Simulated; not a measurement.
Pt:
```yaml
crystal:
  lattice:
    - [2.58157, 0.00000, 0.00000]
    - [-1.29079, 2.23571, 0.00000]
    - [0.00000, 0.00000, 26.00000]
  atoms:
    - { symbol: Pt, position: [0.00000, 0.00000, 0.50000] }
```
Free-standing layer in the xy plane with vacuum along z and no interaction between images.

Relaxed with r²SCAN+D4.

Q: All from r²SCAN+D4 (plane waves, PAW), unless another level is named. Give the electronic character.

A: metallic.

Q: Give the work function.

A: 6.61 eV.

Q: Predict the gap with spin–orbit coupling.

A: none.

Space group P6/mmm (flat triangular-type). The layer was typed in or built on a layer type; whether it exists free-standing was not checked. It is flat by the symmetry kept. The cell was relaxed with r²SCAN+D4 under the symmetry of its start; its stability against distortions is not shown here. The workflow began spin-polarised and lost its moments. The result is for the non-magnetic layer. The cell holds one atom, so no antiferromagnetic order was within reach. The pairwise dispersion correction was not fitted to metals. Scalar-relativistic: spin–orbit coupling is off unless named, which matters more the heavier the elements.

Potentials: the later of the program's two PAW sets.
